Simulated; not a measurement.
A run. Input:

Input:
```yaml
crystal:
  lattice:
    - [2.2298961313, 0.0, 0.0]
    - [-1.1149480657, 1.9311466975, 0.0]
    - [0.0, 0.0, 3.5072218739]
  atoms:
    - { symbol: Be, position: [0.3333333333, 0.6666666667, 0.75] }
    - { symbol: Be, position: [0.6666666667, 0.3333333333, 0.25] }
kpoints:
  mp_grid: { grid: [21, 21, 12] }
basis: { xc_grid: 2 }
hamiltonian:
  xc: lda
  pseudopotentials: { kind: paw }
scf:
  occupations: { method: gaussian, width: 0.1 }
relax:
  f_tol: 0.002
  max_steps: 60
  cell: { stress_tol: 0.03 }
output: { eigenvalues: true }
```

Output (shortened):

```
Pseudopotential: Be, paw, valence charge 2
Functional definition: SPW92
Crystal: 2 atoms, lattice volume = 15.103 Å³
Basis set: ecut = 420 eV, 299 PW (Γ), exchange–correlation on 30×30×48 points (8 copies of the dense FFT grid, shifted against one another)
Bands: 6, of which v1, the nominal top of the filled ones, is band 2 counted from 1 (1 counted from 0)
Symmetry: 24 space group operations
Space group: P63/mmc (ITA 194), of the structure as read, at distance tolerance 2.5e-5 Å
k-points: 336 of 5292
SCF iter   1: F=—  HF=-176.466279 eV  |F-HF|=—  |Δ(HF+E_count)|=         —  Δρ=2.49e-3  dr2=5.29e-4  ethr=1.77e-3  ⟨swp⟩=5.3  Hψ=17946  notcnv=0
preconditioner: auto → none
SCF iter   2: F=—  HF=-176.466060 eV  |F-HF|=—  |Δ(HF+E_count)|=   2.18e-4  Δρ=1.53e-3  dr2=2.06e-4  ethr=1.32e-5  ⟨swp⟩=1.3  Hψ=4799  notcnv=0
SCF iter   3: F=—  HF=-176.465973 eV  |F-HF|=—  |Δ(HF+E_count)|=   8.75e-5  Δρ=4.41e-5  dr2=5.74e-8  ethr=5.15e-6  ⟨swp⟩=1.0  Hψ=2014  notcnv=0
SCF iter   4: F=—  HF=-176.465972 eV  |F-HF|=—  |Δ(HF+E_count)|=   8.99e-7  Δρ=1.07e-5  dr2=1.09e-8  ethr=1.43e-9  ⟨swp⟩=2.1  Hψ=2690  notcnv=0
iter 5 did not close the SCF: its close was put off for the readings that it lacked (scf_convergence_deferred on its scf_iter line)
SCF iter   5: F=-176.465972 eV  HF=-176.465972 eV  |F-HF|=9.95e-13  |Δ(HF+E_count)|=   2.33e-9  Δρ=4.60e-7  dr2=1.12e-11  ethr=2.72e-10  ⟨swp⟩=1.0  Hψ=2014  notcnv=0
SCF iter   6: F=-176.465972 eV  HF=-176.465972 eV  |F-HF|=5.68e-14  |Δ(HF+E_count)|=  6.91e-12  Δρ=3.56e-8  dr2=7.52e-14  ethr=1.00e-12  ⟨swp⟩=1.0  Hψ=5072  notcnv=0
SCF 1 converged in 6 iterations: F = -176.465972 eV  dr2 = 7.52e-14
relax step   1: F+E_penalty+E_count = -176.46597189 eV  Δ(F+E_penalty+E_count) = +0.000e0 eV  max|allowed force component| = 2.035e-16 eV/Å  Δτ_max = 0.0000 Å  P = -0.039 GPa  Ω = 15.103 Å³  (6 SCF iters, dr2 threshold 1.00e-7 eV, accepted)
Crystal: 2 atoms, lattice volume = 15.097 Å³
iter 1 solved again at ethr=2.29e-7 eV; its pass at ethr=3.10e-3 eV (dr2=9.15e-6 eV) is discarded
SCF iter   1: F=—  HF=-176.466187 eV  |F-HF|=—  |Δ(HF+E_count)|=         —  Δρ=2.95e-4  dr2=9.11e-6  ethr=2.29e-7  ⟨swp⟩=2.5  Hψ=19345  notcnv=0
preconditioner: auto → none
SCF iter   2: F=—  HF=-176.466185 eV  |F-HF|=—  |Δ(HF+E_count)|=   1.29e-6  Δρ=1.39e-4  dr2=1.98e-6  ethr=2.28e-7  ⟨swp⟩=1.0  Hψ=2016  notcnv=0
SCF iter   3: F=-176.466185 eV  HF=-176.466185 eV  |F-HF|=7.00e-11  |Δ(HF+E_count)|=   3.45e-7  Δρ=2.22e-6  dr2=3.11e-10  ethr=5.00e-9  ⟨swp⟩=2.2  Hψ=5800  notcnv=0
SCF 2 converged in 3 iterations: F = -176.466185 eV  dr2 = 3.11e-10
relax step   2: F+E_penalty+E_count = -176.46618510 eV  Δ(F+E_penalty+E_count) = -2.132e-4 eV  max|allowed force component| = 1.573e-16 eV/Å  Δτ_max = 0.0000 Å  P = -0.033 GPa  Ω = 15.097 Å³  energy of the carried Pulay correction = +1.934e-6 eV  (3 SCF …
Crystal: 2 atoms, lattice volume = 15.094 Å³
iter 1 solved again at ethr=7.01e-9 eV; its pass at ethr=3.10e-3 eV (dr2=2.80e-7 eV) is discarded
SCF iter   1: F=—  HF=-176.466191 eV  |F-HF|=—  |Δ(HF+E_count)|=         —  Δρ=5.26e-5  dr2=2.79e-7  ethr=7.01e-9  ⟨swp⟩=2.4  Hψ=19312  notcnv=0
preconditioner: auto → none
SCF iter   2: F=—  HF=-176.466191 eV  |F-HF|=—  |Δ(HF+E_count)|=   3.64e-8  Δρ=2.48e-5  dr2=6.12e-8  ethr=6.99e-9  ⟨swp⟩=1.0  Hψ=2016  notcnv=0
SCF iter   3: F=-176.466191 eV  HF=-176.466191 eV  |F-HF|=2.79e-12  |Δ(HF+E_count)|=   9.75e-9  Δρ=3.99e-7  dr2=9.22e-12  ethr=9.07e-10  ⟨swp⟩=3.0  Hψ=4377  notcnv=0
SCF 3 converged in 3 iterations: F = -176.466191 eV  dr2 = 9.22e-12
relax step   3: F+E_penalty+E_count = -176.46619062 eV  Δ(F+E_penalty+E_count) = -5.527e-6 eV  max|allowed force component| = 7.401e-17 eV/Å  Δτ_max = 0.0000 Å  P = -0.012 GPa  Ω = 15.094 Å³  energy of the carried Pulay correction = +2.603e-6 eV  (3 SCF …
Crystal: 2 atoms, lattice volume = 15.094 Å³
iter 1 solved again at ethr=7.01e-10 eV; its pass at ethr=3.10e-3 eV (dr2=2.80e-8 eV) is discarded
SCF iter   1: F=—  HF=-176.466188 eV  |F-HF|=—  |Δ(HF+E_count)|=         —  Δρ=2.22e-6  dr2=7.47e-11  ethr=7.01e-10  ⟨swp⟩=3.2  Hψ=24145  notcnv=0
preconditioner: auto → none
SCF iter   2: F=—  HF=-176.466188 eV  |F-HF|=—  |Δ(HF+E_count)|=  2.31e-10  Δρ=1.12e-6  dr2=1.92e-11  ethr=1.87e-12  ⟨swp⟩=1.7  Hψ=2328  notcnv=0
SCF iter   3: F=-176.466188 eV  HF=-176.466188 eV  |F-HF|=5.68e-14  |Δ(HF+E_count)|=  8.79e-11  Δρ=9.33e-9  dr2=6.57e-15  ethr=1.00e-12  ⟨swp⟩=4.1  Hψ=5582  notcnv=0
SCF 4 converged in 3 iterations: F = -176.466188 eV  dr2 = 6.57e-15
relax step   4: F+E_penalty+E_count = -176.46618838 eV  Δ(F+E_penalty+E_count) = +2.245e-6 eV  max|allowed force component| = 6.476e-17 eV/Å  Δτ_max = 0.0000 Å  P = -0.012 GPa  Ω = 15.094 Å³  stress off target by 1.37e-2 GPa  SCF on the basis re-selected at …
basis re-selected at this cell: Δ(F+E_penalty+E_count) = +2.245e-6 eV, ΔP =  0.000 GPa vs the last step
the relaxation is at rest under the 24 symmetry operations that the run kept from its start: a minimum is not shown …
SCF converged after 3 iterations
Stability not checked: this state was not tested for a lower state beside it, because too few of the mixer's solves of this state at the end of the SCF gave a …
Free energy (F): -176.466188 eV
Harris-Foulkes:  -176.466188 eV  (|F-HF|=5.68e-14)
Internal energy: -176.464796 eV  (E = F + TS)
E sigma→0 (E₀):  -176.465492 eV
Entropy (-TS):   -0.001393 eV (-0.696 meV/atom)
Fermi energy:    8.405000 eV
--- Per-component energies (eV) ---
  E_band       = 12.891814
  E_kinetic    = 43.720044
  E_local      = 5.221634  (includes V_loc(G=0)·N_el)
  E_nonlocal   = 9.508300
  E_hartree    = 0.080199
  E_xc         = -39.886665
  E_vxc        = -42.480786  (∫ρ·V_xc dr)
  E_paw        = -110.373679  (= ΣΔE_a)
  E_vpaw       = -3.237775  (= ΣTr[D̂ρ^β])
  E_aug_tail   = -0.000001  (compensation charges beyond the density's cutoff)
  E_ewald      = -84.795202
  E_core_change = 0.060574  (= ΣΔE_core)
  E_smearing   = -0.001393  (= −TS)
  E_closure    =  0.000000  (closes the sum)
  Σ components = -176.466188   (vs F -176.466188, Δ=0.00e0)
  [band-id]    e_kinetic+e_local+e_nonlocal+2·e_hartree+e_vxc+e_vpaw+e_augmentation_tail = 12.891814   (vs E_band 12.891814, Δ=-1.91e-8)
--- Forces (eV/Å), atoms counted from 1 ---
  atom   1  Be     0.00000000     0.00000000     0.00000000
  atom   2  Be     0.00000000     0.00000000     0.00000000
  max |Σ_I F_I| component: 5.55e-17 eV/Å
--- Stress (GPa, compression-positive) ---
       -0.010970       0.000000       0.000000
        0.000000      -0.010970       0.000000
        0.000000       0.000000      -0.013722
  P = ⅓ Tr σ = -0.0119 GPa (-0.119 kbar)
--- Band table (eV; the first three rows and the last of 336) ---
  k-point 0: bands = ["-3.0865", "3.7294", "9.7028", "24.7425", "24.7425", "27.6541"]
  k-point 1: bands = ["-3.0266", "3.3866", "10.1895", "24.7980", "24.7980", "27.6325"]
  k-point 2: bands = ["-2.8467", "2.5859", "11.4200", "24.9619", "24.9619", "27.5585"]
  k-point 335: bands = ["7.1798", "7.1798", "8.7129", "8.7129", "15.1575", "15.1575"]
--- Relaxed structure (3 steps of the walk, 3 accepted, 1 SCFs on fresh bases) ---
  F+E_penalty+E_count = -176.46618838 eV   max|allowed force component| = 6.476e-17 eV/Å   (the final SCF, on the basis selected at the relaxed cell)
  cell:  # Å, volume = 15.0940 Å³
    - [2.226300561094551, 2.882096810111069e-11, 0.0]
    - [-1.113150280572235, 1.92803284235302, 0.0]
    - [0.0, 0.0, 3.516462977281145]
  atoms:
    - { symbol: Be, position: [0.33333333333333326, 0.6666666666666666, 0.75] }
    - { symbol: Be, position: [0.6666666666666666, 0.3333333333333333, 0.25000000000000006] }
```

Cost: around 14 core-seconds (rough) on shared cores.

Space group P6_3/mmc (hcp (Mg type)). Symmetry was held in the LDA relaxation.

Potentials: the later of the program's two PAW sets.

The program is a plane-wave DFT code.
